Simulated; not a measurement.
Rb₂PdF₆:
```yaml
crystal:
  lattice:
    - [0.00000, 4.11815, 4.11815]
    - [4.11815, 0.00000, 4.11815]
    - [4.11815, 4.11815, 0.00000]
  atoms:
    - { symbol: Rb, position: [0.75000, 0.75000, 0.75000] }
    - { symbol: Rb, position: [0.25000, 0.25000, 0.25000] }
    - { symbol: Pd, position: [0.00000, 0.00000, 0.00000] }
    - { symbol: F, position: [0.76961, 0.76961, 0.23039] }
    - { symbol: F, position: [0.23039, 0.23039, 0.76961] }
    - { symbol: F, position: [0.23039, 0.76961, 0.76961] }
    - { symbol: F, position: [0.76961, 0.23039, 0.23039] }
    - { symbol: F, position: [0.76961, 0.23039, 0.76961] }
    - { symbol: F, position: [0.23039, 0.76961, 0.23039] }
```

Relaxed with LDA.

**Question.** Give the optical modes at the zone centre with their infrared and Raman activity from DFPT, LDA in a plane-wave PAW code.

**Answer.** Transverse frequencies, without the LO–TO term; a row sums one degenerate level.

```csv
ω (cm⁻¹),degeneracy,IR ((D/Å)²/amu),Raman (Å⁴/amu),activity,symmetry
88,3,0.00,0,silent,T1g
88,3,0.00,1.0,Raman,T2g
102,3,4.18,0,IR,T1u
222,3,0.00,49,Raman,T2g
240,3,0.00,0,silent,T2u
285,3,1.92,0,IR,T1u
555,2,0.00,50,Raman,Eg
571,1,0.00,170,Raman,A1g
617,3,17.22,0,IR,T1u
```

**Question.** How high does the top mode go among those that the LO–TO term moves?

**Answer.** 645 cm⁻¹ for q along x.

Space group Fm-3m. The first step of the workflow began from a Materials Project structure, measured or hypothetical; the Crystallography Open Database files this formula in space group No. 225, but the cells were not matched. Whether it is the stable phase at ambient conditions was not checked. The LDA relaxation kept the symmetry of its start; phonons on a q-mesh show no instability. No spin polarisation was allowed.

Potentials: the later of the program's two PAW sets.
